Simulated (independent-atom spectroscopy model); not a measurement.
Sr₂ScSbO₆: neutron scattering length density

Material: Sr₂ScSbO₆, density 5.39 g/cm³ (from a DFT-relaxed cell). Calculated from tabulated bound coherent scattering lengths (real part) and cross sections, with absorption scaled as 1/v; nuclear scattering only.

Wavelength 1.798 Å.

```
Scattering length density                                : 4.93 × 10⁻⁶ Å⁻²
Critical q                                               : 0.0157 Å⁻¹
Absorption coefficient                                   : 0.259 cm⁻¹
Incoherent coefficient                                   : 0.0342 cm⁻¹
N × coherent cross section (no crystal structure)        : 0.450 cm⁻¹
1/e length, absorption and incoherent                    : 34.1 mm
X-ray scattering length density at Cu Kα (rₑNΣf₁, Henke) : 40.9 × 10⁻⁶ Å⁻²
```
